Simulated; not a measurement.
ScSiCN:
```cif
data_CNScSi
_chemical_formula_sum 'Sc1 Si1 C1 N1'
_space_group_name_H-M_alt 'P 1'
_space_group_IT_number 1
_cell_length_a 3.31134
_cell_length_b 3.31134
_cell_length_c 5.23559
_cell_angle_alpha 90.000
_cell_angle_beta 90.000
_cell_angle_gamma 120.000
loop_
_space_group_symop_operation_xyz
  'x, y, z'
loop_
_atom_site_label
_atom_site_type_symbol
_atom_site_fract_x
_atom_site_fract_y
_atom_site_fract_z
_atom_site_occupancy
Sc1 Sc 0.33333 0.66667 0.52314 1
Si1 Si 0.66667 0.33333 0.99381 1
C1 C 0.33333 0.66667 0.08276 1
N1 N 0.66667 0.33333 0.65028 1
```

Relaxed with PBE.

Question: Which orbitals make up the states near the band edges in PBE in a plane-wave PAW code?

Answer: Top 1 eV of the valence band: C 2p 57 %, N 2p 18 %, Sc 3d 16 %. Bottom 1 eV of the conduction band: Sc 3d 71 %, Si 3p 6 %, outside the projected shells 7 %. Projections are on Löwdin-orthogonalised atomic valence shells; empty p or d shells of many metals are not among them.

Question: Tabulate the density of states.

Answer: States/eV per cell of 4 atoms, in 0.25 eV bins, energy from the valence-band maximum.

| E (eV) | total | Sc 3d | N 2p | C 2p |
|---|---|---|---|---|
| -7.85 | 0.00 | 0.00 | 0.00 | 0.00 |
| -7.60 | 0.00 | 0.00 | 0.00 | 0.00 |
| -7.35 | 0.06 | 0.00 | 0.01 | 0.02 |
| -7.10 | 0.68 | 0.04 | 0.08 | 0.22 |
| -6.85 | 1.21 | 0.06 | 0.15 | 0.40 |
| -6.60 | 1.05 | 0.05 | 0.13 | 0.34 |
| -6.35 | 0.69 | 0.03 | 0.10 | 0.21 |
| -6.10 | 0.57 | 0.03 | 0.09 | 0.17 |
| -5.85 | 0.52 | 0.03 | 0.10 | 0.14 |
| -5.60 | 0.61 | 0.04 | 0.17 | 0.13 |
| -5.35 | 1.15 | 0.10 | 0.43 | 0.17 |
| -5.10 | 1.21 | 0.14 | 0.47 | 0.17 |
| -4.85 | 0.73 | 0.09 | 0.22 | 0.16 |
| -4.60 | 0.43 | 0.03 | 0.09 | 0.14 |
| -4.35 | 1.12 | 0.10 | 0.35 | 0.29 |
| -4.10 | 3.22 | 0.41 | 1.20 | 0.69 |
| -3.85 | 2.44 | 0.32 | 1.01 | 0.47 |
| -3.60 | 2.24 | 0.29 | 0.94 | 0.46 |
| -3.35 | 2.94 | 0.38 | 1.42 | 0.50 |
| -3.10 | 2.16 | 0.34 | 1.01 | 0.39 |
| -2.85 | 5.30 | 0.76 | 2.69 | 0.93 |
| -2.60 | 2.29 | 0.34 | 1.13 | 0.43 |
| -2.35 | 0.73 | 0.11 | 0.30 | 0.20 |
| -2.10 | 1.10 | 0.15 | 0.54 | 0.27 |
| -1.85 | 1.66 | 0.22 | 0.74 | 0.47 |
| -1.60 | 1.87 | 0.24 | 0.71 | 0.65 |
| -1.35 | 2.50 | 0.28 | 0.74 | 1.09 |
| -1.10 | 1.52 | 0.13 | 0.28 | 0.85 |
| -0.85 | 2.00 | 0.26 | 0.35 | 1.13 |
| -0.60 | 3.30 | 0.62 | 0.68 | 1.76 |
| -0.35 | 2.42 | 0.34 | 0.37 | 1.49 |
| -0.10 | 0.27 | 0.02 | 0.04 | 0.18 |
| 0.15 | 0.00 | 0.00 | 0.00 | 0.00 |
| 0.40 | 0.00 | 0.00 | 0.00 | 0.00 |
| 0.65 | 0.00 | 0.00 | 0.00 | 0.00 |
| 0.90 | 0.00 | 0.00 | 0.00 | 0.00 |
| 1.15 | 0.00 | 0.00 | 0.00 | 0.00 |
| 1.40 | 0.00 | 0.00 | 0.00 | 0.00 |
| 1.65 | 0.00 | 0.00 | 0.00 | 0.00 |
| 1.90 | 0.10 | 0.09 | 0.00 | 0.00 |
| 2.15 | 1.52 | 1.07 | 0.05 | 0.02 |
| 2.40 | 2.15 | 1.50 | 0.10 | 0.05 |
| 2.65 | 1.45 | 1.03 | 0.08 | 0.04 |
| 2.90 | 1.47 | 1.08 | 0.07 | 0.04 |
| 3.15 | 1.95 | 1.23 | 0.13 | 0.06 |
| 3.40 | 3.27 | 2.05 | 0.28 | 0.14 |
| 3.65 | 2.78 | 2.02 | 0.16 | 0.10 |
| 3.90 | 1.61 | 1.21 | 0.06 | 0.07 |
| 4.15 | 4.54 | 3.27 | 0.25 | 0.17 |
| 4.40 | 4.56 | 3.36 | 0.27 | 0.16 |
| 4.65 | 1.85 | 1.12 | 0.09 | 0.10 |
| 4.90 | 1.56 | 0.72 | 0.08 | 0.12 |
| 5.15 | 2.09 | 0.81 | 0.10 | 0.19 |
| 5.40 | 2.03 | 0.72 | 0.10 | 0.20 |
| 5.65 | 1.36 | 0.62 | 0.07 | 0.14 |
| 5.90 | 2.91 | 1.45 | 0.18 | 0.28 |
| 6.15 | 4.05 | 2.12 | 0.32 | 0.29 |
| 6.40 | 3.38 | 1.85 | 0.34 | 0.20 |
| 6.65 | 3.13 | 1.44 | 0.34 | 0.25 |

Space group P3m1. The start of the workflow was typed in or built on a structure type; neither database checked (COD, Materials Project) lists it. Its standing as an ambient phase is unchecked. Symmetry was held in the PBE relaxation; its stability against distortions is not shown here. The run is not spin-polarised. The volume moved by -16 % from the start of the relaxation.

Potentials: the earlier of the program's two PAW sets.
